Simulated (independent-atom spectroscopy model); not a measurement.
## Hf₂SbP: electron backscattering and penetration

Material: Hf₂SbP, density 10.341 g/cm³ (from a DFT-relaxed cell). Simulated by single-scattering Monte Carlo in a thick homogeneous target (6000 tracks per energy, so values carry statistical noise): Dirac partial-wave elastic cross sections of free atoms and continuous slowing down by the Joy-Luo formula, without straggling or secondary electrons. Tracks are followed down to 3 % of the beam energy or 100 eV, whichever is larger.

Beam tilt 0° from the normal.

| beam (keV) | backscatter coefficient | mean exit energy / beam energy | depth holding 99 % of tracks (nm) | median deposition depth (nm) | radius holding 90 % of exits (nm) |
| --- | --- | --- | --- | --- | --- |
| 5 | 0.42 | 0.74 | 120 | 34 | 56 |
| 7 | 0.42 | 0.75 | 190 | 55 | 94 |
| 10 | 0.42 | 0.75 | 330 | 94 | 170 |

Run: 0.77 s of CPU time on 1 thread of Intel(R) Xeon(R) Processor @ 2.60GHz (shared host), peak memory 0.87 GiB.
